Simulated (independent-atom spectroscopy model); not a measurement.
**X-ray reflectivity of BN / Al₂O₃ / SiC**

Model calculation of the specular X-ray reflectivity by Parratt recursion with Névot-Croce roughness and Henke factors; no beam divergence or background; θ is the grazing angle of incidence, not 2θ. Photon energy 8047.8 eV; layers from the top.

| layer | density (g/cm³) | thickness (nm) | roughness of its top (nm) |
| --- | --- | --- | --- |
| BN | 2.01 | 2.7 | 0.36 |
| Al₂O₃ | 3.75 | 3.06 | 0.62 |
| SiC | 3.21 | substrate | 0.65 |

```tsv
θ (°)	log₁₀ R
0.1	0.00
0.15	-0.01
0.2	-0.01
0.25	-0.04
0.3	-0.89
0.35	-1.36
0.4	-1.71
0.45	-2.02
0.5	-2.31
0.55	-2.61
0.6	-2.93
0.65	-3.28
0.7	-3.69
0.75	-4.24
0.8	-5.17
0.85	-5.78
0.9	-4.82
0.95	-4.49
1	-4.33
1.05	-4.26
1.1	-4.24
1.15	-4.25
1.2	-4.28
1.25	-4.33
1.3	-4.39
1.35	-4.46
1.4	-4.54
1.45	-4.61
1.5	-4.67
1.55	-4.74
1.6	-4.80
1.65	-4.86
1.7	-4.93
1.75	-4.99
1.8	-5.07
1.85	-5.16
1.9	-5.25
1.95	-5.36
2	-5.47
2.05	-5.60
```

The reflectivity stays below one half from 0.3° on. Away from its ends the grid shows 1 minimum deeper than 0.02 in log₁₀ R, and log₁₀ R is -5.6 at 2.05°.
